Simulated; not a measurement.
Values for one crystal, relaxed and computed with PBEsol in a plane-wave PAW code; other levels are named.

```yaml
volume_per_atom: 108.42 Å³
electronic_character: metallic (no gap)
mechanical_stability: stable (all eigenvalues of C positive)
Young's modulus: 2.0 GPa
debye_temperature_from_the_elastic_constants: 42.7 K
Elastic constants (relaxed ions, GPa): C11 = 2.4, C12 = 1.9, C44 = 1.6
Poisson's ratio: 0.34
```

Question: Pick the material that matches.
A) Li, fcc (Cu type)
B) Al, fcc (Cu type)
C) Bi, fcc (Cu type)
D) Cs, fcc (Cu type)

Answer: D, Cs, fcc (Cu type)

Space group Fm-3m (fcc (Cu type)). The first step of the workflow began from a Materials Project structure, measured or hypothetical; the Crystallography Open Database files this formula in space group No. 225, but the cells were not matched. It is not the phase usual at ambient conditions (space group No. 229). Symmetry was held in the PBEsol relaxation; whether a distortion lowers the energy is not shown. As this level gives no gap, shear constants depend on the k-mesh and smearing (Fermi–Dirac, 0.1 eV here). Spin–orbit coupling is left out wherever it is not named.

Potentials: the earlier of the program's two PAW sets. The files were generated under PBE; for other functionals the program regenerates the frozen cores, and for LDA and PBEsol the local potential too.
